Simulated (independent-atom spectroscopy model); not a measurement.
**Ion backscattering of Ba₂OsO₄**

Material: Ba₂OsO₄, density 7.946 g/cm³ (from a DFT-relaxed cell). Simulated ion backscattering from a thin film (Rutherford cross sections with L'Ecuyer screening, mean atomic weights, no energy loss or resonances); ideal resolution, and atoms about as light as the ion give no peak.

Conditions: 0.3 MeV ¹H ions, scattering angle 165°.

```
energy (keV)  assignment  relative intensity  kinematic factor  cross section (b/sr)
       234.1           O                 4.2            0.7805                 0.944
       291.5          Ba               100.0            0.9716                  45.1
       293.8          Os                90.4            0.9794                  81.5
```

Question: How do the shares of the listed intensity compare with the atomic fractions?

Answer: Ba: 51.4 % of the intensity, 28.6 % of the atoms; Os: 46.5 % of the intensity, 14.3 % of the atoms; O: 2.2 % of the intensity, 57.1 % of the atoms. The Rutherford cross section grows roughly as Z².
